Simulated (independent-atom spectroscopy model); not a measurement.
Calculated thin-foil intensities (RBEB ionisation, xraylib yields and rates) for an ideal detector. Only a fixed set of main lines is modelled (Kα, Kβ; from Sc Lℓ, Lη, Lα, Lβ1-4,6,15, Lγ1-3; from Gd Mα and Mβ, which are rough), and Siegbahn partners within 80 eV are merged at their weighted mean. Lines under 0.5 % are left out. Conditions: 120 keV beam, spectrum up to 10 keV.

Problem. Every element of the compound shows at least one peak. Which elements are present, and in what ratio?

```tsv
energy (keV)	relative intensity
0.957	5.2
0.984	2.2
1.098	100.0
1.125	45.5
1.193	5.6
1.645	67.3
1.699	19.9
2.503	1.7
2.660	0.51
2.838	46.2
2.990	17.1
3.062	4.0
3.172	3.7
3.329	1.4
3.553	0.69
6.960	1.5
7.893	33.9
8.905	2.7
9.023	14.3
9.163	3.5
9.243	82.8
9.346	5.9
```

In this model the signal per atom, relative to the largest, is 0.557 for the peak at 1.098, 1.00 for the peak at 1.645, 0.588 for the peak at 2.838.

Solution. Hf₆Ga₁₆Pd₇. Assignments: 0.957 Ga Lℓ, 0.984 Ga Lη, 1.098 Ga Lα1,2, 1.125 Ga Lβ1, 1.193 Ga Lβ3,4, 1.645 Hf Mα1,2, 1.699 Hf Mβ, 2.503 Pd Lℓ, 2.660 Pd Lη, 2.838 Pd Lα1,2, 2.990 Pd Lβ1, 3.062 Pd Lβ3,4, 3.172 Pd Lβ2,15, 3.329 Pd Lγ1, 3.553 Pd Lγ2,3, 6.960 Hf Lℓ, 7.893 Hf Lα1,2, 8.905 Hf Lβ4, 9.023 Hf Lβ1, 9.163 Hf Lβ3, 9.243 Ga Kα1,2, 9.346 Hf Lβ2,15. Intensity over signal per atom gives Ga 100.0/0.557 ≈ 180, Hf 67.3/1.00 ≈ 67, Pd 46.2/0.588 ≈ 79, in the ratio 16 : 6 : 7.
